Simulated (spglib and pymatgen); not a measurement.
A powder of HfGeSe is tetragonal.

Simulated powder pattern, Mo Kα, λ = 0.71073 Å (kinematic, ideal powder, no thermal factors, no anomalous dispersion; the 18 strongest lines at most, above 1 %, up to 2θ = 45°):

```tsv
2θ (°)	I/Imax (%)
9.93	17
12.09	69
14.92	18
15.61	42
16.39	46
18.53	100
18.58	88
22.15	55
25.31	22
26.81	15
27.38	26
29.06	50
29.97	12
31.52	19
34.07	17
35.50	24
36.82	26
43.41	14
```

**Question.** Assign Miller indices and find the cell.

**Answer.** Centring P, a = 3.7003 Å, b = 3.7003 Å, c = 8.2128 Å, α = 90.00°, β = 90.00°, γ = 90.00°. Lines: 9.93° (002), 12.09° (101), 14.92° (003), 15.61° (110), 16.39° (111), 18.53° (112), 18.58° (103), 22.15° (200), 25.31° (211), 26.81° (203), 27.38° (105), 29.06° (213), 29.97° (204), 31.52° (220), 34.07° (116), 35.50° (215), 36.82° (312), 43.41° (323). The structure behind the pattern has space group P4/nmm, origin choice 1 (No. 129); the lines alone need not fix it.

Coordinates from mp-7917 of the Materials Project (computed, not measured). By spglib and pymatgen, symprec 0.01 Å.
